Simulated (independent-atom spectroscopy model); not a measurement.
## Pb₂O: X-ray fluorescence

Material: Pb₂O, density 9.18 g/cm³ (from a cell in the Crystallography Open Database). Simulated primary fluorescence of a thick homogeneous sample (Sherman equation, xraylib cascade cross sections); no secondary enhancement or detector response. Only a fixed set of main lines is modelled (Kα, Kβ; from Sc Lℓ, Lη, Lα, Lβ1-4,6,15, Lγ1-3; from Gd Mα and Mβ, which are rough), and Siegbahn partners within 80 eV are merged at their weighted mean. Lines under 1 keV or 0.3 % are left out.

Conditions: 15 keV photons, incidence 45°, take-off 45° from the surface.

| energy (keV) | assignment | relative intensity | depth (μm) |
| --- | --- | --- | --- |
| 2.347 | Pb Mα1,2 | 3.1 | 0.77 |
| 2.444 | Pb Mβ | 1.3 | 0.84 |
| 9.184 | Pb Lℓ | 4.8 | 2.9 |
| 10.450 | Pb Lα2 | 11.2 | 3.5 |
| 10.551 | Pb Lα1 | 100.0 | 3.5 |
| 12.142 | Pb Lβ6 | 1.7 | 4.2 |
| 12.620 | Pb Lβ2,15 | 26.2 | 4.3 |

The depth is the 1/e sampling depth of each line in this geometry.

No peak is listed for O: its lines are not excited, lie outside the range or fall under the cut.
